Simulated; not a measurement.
# Hypothetical BN (space group P6/mmm): energy over volume and axial ratio

hypothetical BN (space group P6/mmm)

```cif
data_BN
_chemical_formula_sum 'B1 N1'
_space_group_name_H-M_alt 'P6/mmm'
_space_group_IT_number 191
_space_group_name_Hall '-P 6 2'
_cell_length_a 4.53785
_cell_length_b 4.53785
_cell_length_c 2.62205
_cell_angle_alpha 90.000
_cell_angle_beta 90.000
_cell_angle_gamma 120.000
loop_
_atom_site_label
_atom_site_type_symbol
_atom_site_symmetry_multiplicity
_atom_site_Wyckoff_symbol
_atom_site_fract_x
_atom_site_fract_y
_atom_site_fract_z
_atom_site_occupancy
B1 B 1 b 0.00000 0.00000 0.50000 1
N1 N 1 a 0.00000 0.00000 0.00000 1
```

Grid over V/V₀ and (c/a)/(c/a)₀, subscript 0 meaning the relaxed cell; the conventional c axis lies along z; no internal relaxation.

All values below come from PBE (plane waves to 420 eV, PAW, scalar-relativistic). k mesh 8×8×12 (Γ-centred), Fermi-Dirac smearing 0.05 eV. E stands for the smeared free energy. Stress and pressure are positive under compression. BN was placed on the given prototype; in this space group it isn't among the measured cells at hand, so it is a hypothetical phase, unless it forms under other conditions; the measured ambient cells at hand have space group No. 186 or 194 or 216. BN was relaxed with its symmetry unable to fall. The relaxation of BN began in P3_121 and ended in this group. The zero of ΔE is the relaxed starting cell. This cell holds straight B–N chains along c, 4.54 Å apart, which barely interact in PBE without a dispersion correction. The energy thus depends almost only on c, and V₀ is merely where the relaxation stopped, not a well-defined equilibrium volume; the modulus below, taken per volume, rests on that spacing.

ΔE (meV/atom), with V/V₀ across and (c/a)/(c/a)₀ down:

```csv
(c/a)/(c/a)₀ \ V/V₀,0.960,0.973,0.987,1.000,1.013,1.027,1.040
0.960,97.8,76.5,58.2,42.7,29.8,19.4,11.4
0.973,58.0,42.1,29.0,18.5,10.5,4.8,1.4
0.987,29.2,18.3,10.2,4.5,1.2,0.0,0.9
1.000,10.5,4.6,1.1,0.0,1.1,4.2,9.3
1.013,1.4,0.1,1.1,4.3,9.5,16.8,25.8
1.027,1.0,4.1,9.4,16.8,26.0,37.1,49.8
1.040,8.9,16.1,25.5,36.7,49.8,64.5,80.8
```

P (GPa), with V/V₀ across and (c/a)/(c/a)₀ down:

```csv
(c/a)/(c/a)₀ \ V/V₀,0.960,0.973,0.987,1.000,1.013,1.027,1.040
0.960,11.7,10.1,8.7,7.3,6.0,4.7,3.5
0.973,8.9,7.4,6.0,4.7,3.5,2.3,1.2
0.987,6.2,4.9,3.5,2.3,1.1,0.0,-1.0
1.000,3.7,2.4,1.2,0.0,-1.1,-2.1,-3.1
1.013,1.3,0.1,-1.1,-2.2,-3.2,-4.2,-5.1
1.027,-1.0,-2.2,-3.2,-4.3,-5.2,-6.1,-7.0
1.040,-3.2,-4.3,-5.3,-6.3,-7.2,-8.0,-8.8
```

Derived quantities:

The modulus against c/a change at fixed volume, (3/4V)·∂²E/∂(ln c/a)² (fit, atoms clamped) is 254 GPa. Best c/a under compression: larger than under expansion (fitted ratio 1.021 at V/V₀ = 0.96, 0.981 at 1.04). Lowest place on the grid, met at several equal points: V/V₀ = 1.027, (c/a)/(c/a)₀ = 0.987; V/V₀ = 1.000, (c/a)/(c/a)₀ = 1.000 (0.0 meV/atom). Highest place on the grid: V/V₀ = 0.960, (c/a)/(c/a)₀ = 0.960 (97.8 meV/atom).

(A scan under strain: stresses follow from slopes of the energy per volume, elastic moduli from its curvatures.)
